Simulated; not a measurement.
TaTe (CsCl type, Pm-3m) at seven volumes, plane-wave PAW PBEsol, scaled uniformly. One row is withheld.

```
V (Å³/atom)  P (GPa)
-----------  -------
17.529         18.87
18.107             ?
18.685          5.26
19.262          0.00
19.840         -4.44
20.418         -8.18
20.996        -11.32
```

Fit the shown pressures and predict the withheld one.

P = (3/2)B₀(x^(7/2) − x^(5/2))[1 + (3/4)(B′ − 4)(x − 1)] with x = (V₀/V)^(2/3). Least squares on the six rows gives V₀ = 19.262 Å³/atom, B₀ = 161 GPa, B′ = 4.66. At V = 18.107, x = 1.0421 and P = 11.50 GPa. The run itself gave 11.50 GPa.

The start of the workflow was typed in or built on a structure type; neither database checked (COD, Materials Project) lists it. Whether it is the stable phase at ambient conditions was not checked. Symmetry was held in the PBEsol relaxation; of distortions, only those at the zone centre were tested. No spin polarisation was allowed. Spin–orbit coupling is left out wherever it is not named.

Potentials: the earlier of the program's two PAW sets. The files were generated under PBE; for other functionals the program regenerates the frozen cores, and for LDA and PBEsol the local potential too.
